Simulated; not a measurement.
Harmonic vibrational thermodynamics of Li (fcc (Cu type), Fm-3m) at fixed volume, PBE (plane waves, PAW). The rows extrapolate the 0 K crystal and know nothing of melting or changes of phase.

```csv
T (K),F_vib (meV/atom),S (J/K per mol of atoms),C_V (J/K per mol of atoms)
50,40.6,1.4,3.6
100,___,___,12.0
200,___,___,20.1
300,2.4,26.6,22.6
400,-28.7,33.3,23.6
600,___,43.0,___
800,-205.2,50.0,24.6
1000,-314.8,55.5,24.7
```

Some entries are withheld; supply them.


- 600, F_vib (meV/atom): -108.4
- 600, C_V (J/K per mol of atoms): 24.3
- 100, F_vib (meV/atom): 38.6
- 100, S (J/K per mol of atoms): 6.5
- 200, F_vib (meV/atom): 25.7
- 200, S (J/K per mol of atoms): 17.9

The cell is a constructed one: a structure type filled with these elements; the Crystallography Open Database files this formula in space group No. 225, but the cells were not matched. It is not the phase usual at ambient conditions (space group No. 229). The cell was relaxed with PBE under the symmetry of its start; phonons on a q-mesh show no instability.

Potentials: the later of the program's two PAW sets.
